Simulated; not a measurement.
In2OS2:
```
CELL_PARAMETERS angstrom
      3.65572     0.00000     0.00000
     -1.82786     3.16595     0.00000
      0.00000     0.00000    38.00000
ATOMIC_POSITIONS crystal
  S  0.33333 0.66667 0.42163
  In 0.66667 0.33333 0.45506
  S  0.66667 0.33333 0.51723
  In 0.00000 0.00000 0.56149
  O  0.33333 0.66667 0.57837
```
The layer is periodic in x and y and isolated along z.

Relaxed with r²SCAN+D4. DFT-r²SCAN+D4 with PAW potentials gives a gap of 1.01 eV.

Problem. What gap does HSE06 give on the same cell (PAW)?

Solution. 1.56 eV, 0.54 eV more. The hybrid was solved on a coarser mesh and at special points; its gap is the smallest among all of these.

```tsv
k	v1 r²SCAN+D4	c1 r²SCAN+D4	v1 HSE06	c1 HSE06
Γ	0.00	1.01	0.00	1.56
M	-0.34	2.66	?	?
K	-0.77	3.10	?	?
```

Problem. Top valence (v1) and lowest conduction level (c1) in eV from each method's valence maximum (which need not be a listed point): supply the withheld HSE06 values.

Solution. 
- K, v1 HSE06: -1.04
- K, c1 HSE06: 3.68
- M, v1 HSE06: -0.37
- M, c1 HSE06: 3.24

Cost on shared cores: the r²SCAN+D4 run (SCF on a 12×12×1 mesh, then bands and DOS) around 5 core-minutes (rough), the HSE06 run (SCF on 6×6×1, then a few points) around 12 core-minutes (rough); the tasks are unlike.

Space group P3m1 (polar In2Se3 (zinc-blende-like, planes S-In-S-In-O)-type). The layer was typed in or built on a layer type; whether it exists free-standing was not checked. Symmetry was held in the r²SCAN+D4 relaxation; whether a distortion lowers the energy is not shown. Spin–orbit coupling is left out wherever it is not named.

Potentials: the later of the program's two PAW sets.
